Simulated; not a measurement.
B$_{6}$P:
```cif
data_B12P2
_chemical_formula_sum 'B12 P2'
_space_group_name_H-M_alt 'P 1'
_space_group_IT_number 1
_cell_length_a 5.24099
_cell_length_b 5.24099
_cell_length_c 5.24099
_cell_angle_alpha 69.566
_cell_angle_beta 69.566
_cell_angle_gamma 69.566
loop_
_space_group_symop_operation_xyz
  'x, y, z'
loop_
_atom_site_label
_atom_site_type_symbol
_atom_site_fract_x
_atom_site_fract_y
_atom_site_fract_z
_atom_site_occupancy
B1 B 0.18390 0.71751 0.18390 1
B2 B 0.81610 0.28249 0.81610 1
B3 B 0.18390 0.18390 0.71751 1
B4 B 0.81610 0.81610 0.28249 1
B5 B 0.71751 0.18390 0.18390 1
B6 B 0.28249 0.81610 0.81610 1
B7 B 0.01277 0.32656 0.01277 1
B8 B 0.98723 0.67344 0.98723 1
B9 B 0.01277 0.01277 0.32656 1
B10 B 0.98723 0.98723 0.67344 1
B11 B 0.32656 0.01277 0.01277 1
B12 B 0.67344 0.98723 0.98723 1
P1 P 0.40515 0.40515 0.40515 1
P2 P 0.59485 0.59485 0.59485 1
```

Relaxed with r²SCAN.

Give the optical modes at the zone centre with their infrared and Raman activity from DFPT, r²SCAN in a plane-wave PAW code.

Transverse frequencies, without the LO–TO term; a row sums one degenerate level.

```csv
ω (cm⁻¹),degeneracy,IR ((D/Å)²/amu),Raman (Å⁴/amu),activity
342,1,2.38,0,IR
376,2,0.00,18,Raman
429,1,0.00,0,silent
467,2,0.90,0,IR
474,1,0.00,190,Raman
506,2,1.67,0,IR
529,2,0.00,32,Raman
565,1,0.00,0,silent
616,1,0.80,0,IR
617,2,0.85,0,IR
648,1,0.00,49,Raman
726,2,0.00,61,Raman
765,2,0.00,43,Raman
774,1,0.00,60,Raman
779,2,2.00,0,IR
813,2,0.00,24,Raman
820,1,0.00,0,silent
824,2,0.45,0,IR
867,1,0.00,0,silent
872,1,2.16,0,IR
935,1,1.52,0,IR
993,2,2.40,0,IR
999,2,0.00,110,Raman
1001,1,0.00,280,Raman
1036,1,0.00,1500,Raman
1061,2,0.00,270,Raman
```

How high does the top mode go among those that the LO–TO term moves?

994 cm⁻¹ for q along x, 994 cm⁻¹ for q along y, 937 cm⁻¹ for q along z.

Space group R-3m. The workflow started from a Materials Project entry (that database holds measured and hypothetical structures alike); the Crystallography Open Database copy checked does not list it. Whether it is the stable phase at ambient conditions was not checked. The cell was relaxed with r²SCAN under the symmetry of its start; phonons on a q-mesh show no instability.

Potentials: the later of the program's two PAW sets.
